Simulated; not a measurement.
CsCl:
```xyz
2
Lattice="0.0000 3.3684 3.3684 3.3684 0.0000 3.3684 3.3684 3.3684 0.0000" Properties=species:S:1:pos:R:3 pbc="T T T"
Cs     0.0000     0.0000     0.0000
Cl     3.3684     3.3684     3.3684
```

Relaxed with DFT-LDA with PAW potentials. Indices refer to the conventional cell of Fm-3m, a = 6.737 Å, b = 6.737 Å, c = 6.737 Å, α = 90.00°, β = 90.00°, γ = 90.00°.

Simulate the powder diffraction pattern (Fe Kα, λ = 1.93735 Å; lines above 1 %) up to 2θ = 90°.

Simulated powder pattern, Fe Kα, λ = 1.93735 Å (kinematic, ideal powder, no thermal factors, no anomalous dispersion; the 30 strongest lines at most, above 1 %, up to 2θ = 90°):

```
2θ (°)  d (Å)  I/Imax (%)    hkl
------  -----  ----------  -----
28.84   3.889          58  (111)
33.43   3.368         100  (200)
48.00   2.382          72  (220)
56.97   2.031          30  (311)
59.75   1.945          25  (222)
70.22   1.684          12  (400)
77.62   1.546          13  (331)
80.04   1.506          33  (420)
89.57   1.375          27  (422)
```

The workflow started from a Materials Project entry (that database holds measured and hypothetical structures alike); the Crystallography Open Database files this formula in space group No. 225, but the cells were not matched. It is not the phase usual at ambient conditions (space group No. 221). Symmetry was held in the LDA relaxation; its stability against distortions is not shown here. Spin–orbit coupling is left out wherever it is not named.

Potentials: the later of the program's two PAW sets.
